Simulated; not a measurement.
An input:

Input:
```yaml
crystal:
  lattice:
    - [5.3872331906, -2.8589695723, 0.0]
    - [5.3872331906, 2.8589695723, 0.0]
    - [0.0, 0.0, 5.71229735]
  atoms:
    - { symbol: Ni, position: [0.615254172, 0.615254172, 0.5] }
    - { symbol: Ni, position: [0.384745828, 0.384745828, 0.5] }
    - { symbol: Ni, position: [0.884745828, 0.884745828, 0.0] }
    - { symbol: Ni, position: [0.115254172, 0.115254172, 0.0] }
    - { symbol: Ge, position: [0.3447377657, 0.6552622343, 0.8436072332] }
    - { symbol: Ge, position: [0.6552622343, 0.3447377657, 0.1563927668] }
    - { symbol: Ge, position: [0.1552622343, 0.8447377657, 0.3436072332] }
    - { symbol: Ge, position: [0.8447377657, 0.1552622343, 0.6563927668] }
    - { symbol: Ge, position: [0.5005950938, 0.9994049062, 0.75] }
    - { symbol: Ge, position: [0.4994049062, 0.0005950938, 0.25] }
    - { symbol: Ge, position: [0.9994049062, 0.5005950938, 0.25] }
    - { symbol: Ge, position: [0.0005950938, 0.4994049062, 0.75] }
kpoints:
  mp_grid: { grid: [8, 8, 7] }
basis: { xc_grid: 2 }
hamiltonian:
  xc: pbesol
  pseudopotentials: { kind: paw }
scf:
  occupations: { method: gaussian, width: 0.05 }
relax:
  f_tol: 0.002
  max_steps: 60
  cell: { stress_tol: 0.015 }
output: { eigenvalues: true }
```

Q: How many symmetry operations and irreducible k-points will the run report?

A: 8 operations, 84 of 448 k-points.

Q: With a cutoff of 420 eV, how many plane waves at Γ?

A: 3433.

It took roughly 7 core-minutes on shared server cores.

Space group Cmce. The workflow started from a Materials Project entry (that database holds measured and hypothetical structures alike); the Crystallography Open Database copy checked does not list it. Whether it is the stable phase at ambient conditions was not checked. The PBEsol relaxation kept the symmetry of its start; whether a distortion lowers the energy is not shown. The run is not spin-polarised.

Potentials: the later of the program's two PAW sets.

The program is a plane-wave DFT code.
